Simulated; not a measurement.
In₂Au (cubic Laves (MgCu2 type)), relaxed and computed with several functionals (plane waves, PAW).

| functional | a (Å) | ΔH_f (eV/atom) | B₀ by P(V) fit (GPa) |
|---|---|---|---|
| r²SCAN | 8.421 | 0.33 | 44.2 |
| PBE | ___ | ___ | ___ |
| PBEsol | 8.303 | 0.36 | 50.7 |

### Question
Fill in the missing entries.

### Answer

- PBE, a (Å): 8.519
- PBE, ΔH_f (eV/atom): 0.29
- PBE, B₀ by P(V) fit (GPa): 37.8

Constructed cells (a structure type filled with these elements, in neither database checked): In2Au, cubic Laves (MgCu2 type). All cells were relaxed under the symmetry of their starts (and spin orders); stability against distortions was not tested throughout. Spin–orbit coupling is left out wherever it is not named.

Potentials: the earlier of the program's two PAW sets. The files were generated under PBE; for other functionals the program regenerates the frozen cores, and for LDA and PBEsol the local potential too.

The program is a plane-wave DFT code.

Formation energies count from the lowest solids of the elements computed at the same level, not from gases.
